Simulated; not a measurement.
Computed with an electronic-structure code, DFT PBE, scalar-relativistic, plane waves, PAW. Settings: cutoff 420 eV, Γ-centred meshes spaced at most about 0.3 Å⁻¹, and about 0.25 Å⁻¹ or finer for metals (2π included), Gaussian smearing. No spin polarisation.

Energies over the elements count from the elements' standard structures at the same level, with no fitted energy shifts.

All energies are static (0 K, no zero-point motion). Spin–orbit coupling, which can matter for Te, is left out. The reference form of Te is held partly by dispersion forces, which this level lacks.

The competitors are the elements and 7 reference phases of this chemical system (from databases or known types: Te2Pd, Te2Pd3, Te3Pd13, Te4Pd9, Te7Pd20, TePd, TePd3), relaxed at the same level; other known phases may be missing.

Task: Propose a crystal containing Te and Pd that lies within 0.1 eV/atom of the hull of database phases or under it, and is metallic.

Result: Te2Pd3, space group P-4m2 (No. 115), at -0.265 eV/atom against the elements, with no gap on its mesh. Around Te lie 7 Pd at 2.73–2.82 Å; Pd on a site of symmetry -4m2 has 4 Te at 2.73 Å and 4 Pd at 2.82 Å; Pd on a site of symmetry 2mm has 5 Te at 2.77–2.82 Å and 2 Pd at 2.82 Å.

```xyz
5
Lattice="3.9835 0.0000 0.0000 0.0000 3.9835 0.0000 0.0000 0.0000 6.6269" Properties=species:S:1:pos:R:3 pbc="T T T"
Te    1.9917    0.0000    1.8627
Te    0.0000    1.9917    4.7642
Pd    0.0000    0.0000    0.0000
Pd    1.9917    0.0000    4.6279
Pd    0.0000    1.9917    1.9990
```

The lowest competing mixture:

```json
{"phase": "TePd", "space group": "P6_3/mmc (No. 194)", "source": "Materials Project", "share of atoms": "0.4800", "ΔE_f (eV/atom)": "-0.350"}
{"phase": "Te4Pd9", "space group": "P2_1/c (No. 14)", "source": "Materials Project", "share of atoms": "0.5200", "ΔE_f (eV/atom)": "-0.308"}
```

The candidate lies 63 meV/atom above it. The candidate matches no cell in the subsets of the Crystallography Open Database and the Materials Project at hand. It is metastable at best. Checks: no imaginary mode at Γ (other wave vectors untested). Other answers may fit too; this one was computed.
